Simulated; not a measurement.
As:
```yaml
crystal:
  lattice:
    - [1.89096, 1.09175, 3.36727]
    - [-1.89096, 1.09175, 3.36727]
    - [0.00000, -2.18349, 3.36727]
  atoms:
    - { symbol: As, position: [0.23018, 0.23018, 0.23018] }
    - { symbol: As, position: [0.76982, 0.76982, 0.76982] }
```

Relaxed with PBEsol. Special points in fractions of this cell's reciprocal vectors: Γ (0.000, 0.000, 0.000); T (0.500, 0.500, 0.500); H2 (0.763, 0.237, 0.500); H0 (0.500, -0.237, 0.237); L (0.500, 0.000, 0.000); S0 (0.368, -0.368, 0.000); S2 (0.632, 0.000, 0.368); F (0.500, 0.000, 0.500).

Task: List the band energies nearest the Fermi level at these points for plane-wave PAW PBEsol.

Result: In eV from the Fermi level; about four levels below and three above (degenerate sets whole), none deeper than 8.9 eV; points with the same levels are listed once.

```
k                     below           above
--  -----------------------  --------------
Γ   -5.63 -2.44 -2.12 -2.12  2.04 3.07 3.07
T         -1.77 -1.77 -0.73  0.32 0.32 1.50
H2        -6.07 -5.78 -1.11  0.96 5.37 5.48
L   -2.63 -2.46 -0.39 -0.35  0.18 0.85 9.30
S0        -6.41 -3.76 -3.60  3.26 3.58 5.06
F         -6.41 -4.42 -4.35  1.48 5.66 6.67
```

Space group R-3m (A7 (α-As type)). Symmetry was held in the PBEsol relaxation. Spin–orbit coupling is left out wherever it is not named.

Potentials: the later of the program's two PAW sets.
